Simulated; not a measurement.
The relaxed structure here is a generated cell of GaAs: the first start was made by placing the elements on the sites of a structure type, and the end was not matched to a known phase here, so it may be hypothetical. Known forms of GaAs include space group No. 216.

A relaxed structure of GaAs. Space group Fm-3m (No. 225), rock salt type. These are r2SCAN (plane waves to 500 eV, PAW, scalar-relativistic) values and carry that method's errors.

```cif
data_As4Ga4
_chemical_formula_sum 'Ga4 As4'
_space_group_name_H-M_alt 'Fm-3m'
_space_group_IT_number 225
_space_group_name_Hall '-F 4 2 3'
_cell_length_a 5.32900
_cell_length_b 5.32900
_cell_length_c 5.32900
_cell_angle_alpha 90.000
_cell_angle_beta 90.000
_cell_angle_gamma 90.000
loop_
_atom_site_label
_atom_site_type_symbol
_atom_site_symmetry_multiplicity
_atom_site_Wyckoff_symbol
_atom_site_fract_x
_atom_site_fract_y
_atom_site_fract_z
_atom_site_occupancy
Ga1 Ga 4 a 0.00000 0.00000 0.00000 1
As1 As 4 b 0.50000 0.50000 0.50000 1
```
(The calculation used a cell of 2 atoms; values per cell refer to that cell.)

```json
{
 "volume_per_atom": "18.92 Å³",
 "density": "6.35 g/cm³",
 "band_gap": "no gap (metallic)",
 "Density of states at the Fermi level": "about 0.64 states/eV/atom (0.05 eV Fermi–Dirac broadening, 15×15×15 k-mesh)",
 "shortest_distances": "As–Ga 2.66 Å",
 "k-mesh": "15×15×15"
}
```

Band energies at high-symmetry points (eV from the Fermi level; labels of this space group; no spin-orbit coupling), from −5 eV up to 2.9 eV:

```tsv
point	energies
Γ	-0.03 -0.03 -0.03 0.61
X	-3.56 -2.79 -2.79
U	-2.05 -0.33
K	-2.05 -0.33
L	0.20 0.20
W	-4.69 -4.69 2.63
```

No spin polarisation in the result.

The run could not lose the symmetry of its start; a randomly shaken copy of 4 atoms returns to this structure.
